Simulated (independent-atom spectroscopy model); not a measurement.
## Data sheet for MnCl₂ from an independent-atom model

Density 3.05 g/cm³ (from a cell in the Crystallography Open Database); formula mass 126 g/mol; mass fractions Mn 43.7 %, Cl 56.3 %.

**Photoelectron survey.** Simulated without chemical shifts from Dirac-Slater cross sections, dipole angular factors and TPP-2M paths; analyser transmission is flat. The TPP-2M gap parameter is set to 0, which shortens the paths if the solid is an insulator. Listed are full shells bound by more than 14 eV, with kinetic energy above 150 eV and area above 1 % of the strongest (a doublet is listed only if both partners pass the cuts on binding and kinetic energy, and then whole if its stronger partner passes 1 %); Auger lines and the 2s levels of N, O and F are left out, and shallow levels are bands in real solids.

Conditions: photon energy 1486.7 eV, 54.7° between source and analyser.

```csv
binding energy (eV),assignment,relative intensity
18.0,Cl 3s,6.3
47.2,Mn 3p,23.9
82.3,Mn 3s,11.2
200.0,Cl 2p3/2,46.5
202.0,Cl 2p1/2,23.8
270.0,Cl 2s,50.6
638.7,Mn 2p3/2,100.0
649.9,Mn 2p1/2,51.3
769.1,Mn 2s,42.4
```

**Photon attenuation.** Calculated by the mixture rule from the Elam, Ravel and Sieber tables (narrow beam).

| hν (keV) | μ/ρ (cm²/g) | half-value layer (mm) | photo (%) | coherent (%) | incoherent (%) |
| --- | --- | --- | --- | --- | --- |
| 8.048 | 177.1 | 0.0128 | 99.3 | 0.6 | 0.0 |
| 8.77 | 140.7 | 0.0162 | 99.2 | 0.7 | 0.1 |
| 10 | 98.33 | 0.0231 | 99.0 | 0.9 | 0.1 |
| 50 | 1.114 | 2.04 | 79.5 | 8.0 | 12.6 |
| 59.54 | 0.7232 | 3.14 | 71.6 | 9.1 | 19.3 |
| 80 | 0.3835 | 5.93 | 54.1 | 10.3 | 35.6 |
| 150 | 0.1637 | 13.9 | 17.9 | 7.6 | 74.5 |
| 511 | 0.08257 | 27.5 | 1.0 | 1.4 | 97.6 |
| 586 | 0.07755 | 29.3 | 0.7 | 1.1 | 98.1 |
| 672 | 0.07275 | 31.2 | 0.6 | 0.9 | 98.5 |

**Electron-excited X-ray lines.** Simulated for a thin foil from relativistic binary-encounter-Bethe cross sections with tabulated yields, Coster-Kronig feeding and branching; no absorption or detector response. Only a fixed set of main lines is modelled (Kα, Kβ; from Sc Lℓ, Lη, Lα, Lβ1-4,6,15, Lγ1-3; from Gd Mα and Mβ, which are rough), and Siegbahn partners within 80 eV are merged at their weighted mean. Lines under 0.5 % are left out.

Conditions: 200 keV beam, spectrum up to 20 keV.

```
energy (keV)  assignment  relative intensity
       0.556       Mn Lℓ                 4.5
       0.568       Mn Lη                 1.3
       0.637    Mn Lα1,2                33.9
       0.648      Mn Lβ1                10.5
       0.720    Mn Lβ3,4                 2.1
       2.622    Cl Kα1,2               100.0
       2.816    Cl Kβ1,3                 8.1
       5.895    Mn Kα1,2                53.7
       6.490    Mn Kβ1,3                 7.2
```

**X-ray optical constants.** Calculated from Henke scattering factors for independent atoms, n = 1 − δ + iβ; rough below about 100 eV and near edges. The attenuation length counts photoabsorption alone, and no critical angle is given where β exceeds 0.3 δ.

| hν (eV) | δ | β | attenuation length (μm) | critical angle (°) |
| --- | --- | --- | --- | --- |
| 134 | 1.190e-02 | 4.668e-03 | 0.158 | – |
| 159 | 8.016e-03 | 3.301e-03 | 0.188 | – |
| 277 | 4.206e-03 | 3.710e-03 | 0.0960 | – |
| 581 | 1.279e-03 | 3.859e-04 | 0.440 | – |
| 676.8 | 9.552e-04 | 5.312e-04 | 0.274 | – |
| 1253.6 | 3.635e-04 | 6.949e-05 | 1.13 | 1.54 |
| 1740 | 1.884e-04 | 2.171e-05 | 2.61 | 1.11 |
| 2210 | 1.146e-04 | 9.045e-06 | 4.94 | 0.868 |
| 6930.3 | 1.208e-05 | 1.131e-06 | 12.6 | 0.282 |
| 8047.8 | 9.196e-06 | 6.570e-07 | 18.7 | 0.246 |

The total electron density is 0.861 per Å³.
